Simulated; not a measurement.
PbAu$_{2}$ (cubic Laves (MgCu2 type), Fd-3m) at seven volumes, plane-wave PAW LDA, scaled uniformly. One row is withheld.

```json
[
 {"V (Å³/atom)": "18.541", "P (GPa)": "14.36"},
 {"V (Å³/atom)": "19.152", "P (GPa)": "8.61"},
 {"V (Å³/atom)": "19.764", "P (GPa)": "3.88"},
 {"V (Å³/atom)": "20.375", "P (GPa)": "0.00"},
 {"V (Å³/atom)": "20.986", "P (GPa)": "-3.20"},
 {"V (Å³/atom)": "21.597", "P (GPa)": "-5.84"},
 {"V (Å³/atom)": "22.209", "P (GPa)": "?"}
]
```

### Question
Fit the shown pressures and predict the withheld one.

### Answer
P = (3/2)B₀(x^(7/2) − x^(5/2))[1 + (3/4)(B′ − 4)(x − 1)] with x = (V₀/V)^(2/3). Least squares on the six rows gives V₀ = 20.374 Å³/atom, B₀ = 118 GPa, B′ = 5.50. At V = 22.209, x = 0.9441 and P = -8.03 GPa. The run itself gave -8.01 GPa.

The workflow started from a Materials Project entry (that database holds measured and hypothetical structures alike); the Crystallography Open Database files this formula in space group No. 227, but the cells were not matched. Whether it is the stable phase at ambient conditions was not checked. The cell was relaxed with LDA under the symmetry of its start; of distortions, only those at the zone centre were tested, and some modes there are weakly imaginary. Scalar-relativistic: spin–orbit coupling is off unless named, which matters more the heavier the elements.

Potentials: the earlier of the program's two PAW sets. The files were generated under PBE; for other functionals the program regenerates the frozen cores, and for LDA and PBEsol the local potential too.
